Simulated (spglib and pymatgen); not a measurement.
# ScAs in Fm-3m

Space group Fm-3m (No. 225); a = b = c = 5.4822 Å, α = β = γ = 90.00°

| atom | site | symmetry | x | y | z |
|---|---|---|---|---|---|
| Sc | 4a | m-3m | 0.0000 | 0.0000 | 0.0000 |
| As | 4b | m-3m | 0.5000 | 0.5000 | 0.5000 |

Decompose the zone-centre vibrations into irreducible representations and say which are IR or Raman active.

Point group m-3m, 2 atoms in the primitive cell, 6 modes. Γ = 2T1u. Acoustic: T1u. IR active: T1u. Raman active: none. Silent: none. (Labels as in phonopy's character tables, standard setting.)

Can this crystal be polar, piezoelectric or chiral, and how many independent tensor components has it?


- Point group: m-3m
- Centre of inversion: yes
- Chiral (Sohncke) group: no
- Spontaneous polarisation: forbidden
- Dielectric tensor: 1 independent; non-zero ε11, ε22, ε33
- Piezoelectric tensor: all zero
- Elastic tensor: 3 independent; non-zero C11, C12, C13, C22, C23, C33, C44, C55, C66

(Cartesian frame: a along x, b in the xy plane; Voigt indices.)

Coordinates from mp-2052 of the Materials Project (computed, not measured). Worked out with spglib and pymatgen to 0.01 Å.
